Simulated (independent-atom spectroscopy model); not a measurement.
# Th₃N₄: X-ray fluorescence

Material: Th₃N₄, density 10.518 g/cm³ (from a cell in the Crystallography Open Database). Calculated with the Sherman equation for a thick sample under monochromatic light: primary fluorescence only, ideal detector. Only a fixed set of main lines is modelled (Kα, Kβ; from Sc Lℓ, Lη, Lα, Lβ1-4,6,15, Lγ1-3; from Gd Mα and Mβ, which are rough), and Siegbahn partners within 80 eV are merged at their weighted mean. Lines under 1 keV or 0.3 % are left out.

Conditions: 15 keV photons, incidence 60°, take-off 40° from the surface.

```
energy (keV)  assignment  relative intensity  depth (μm)
       2.996    Th Mα1,2               100.0        0.85
       3.147       Th Mβ                74.1        0.94
```

The depth is the 1/e sampling depth of each line in this geometry.

No peak is listed for N: its lines are not excited, lie outside the range or fall under the cut.
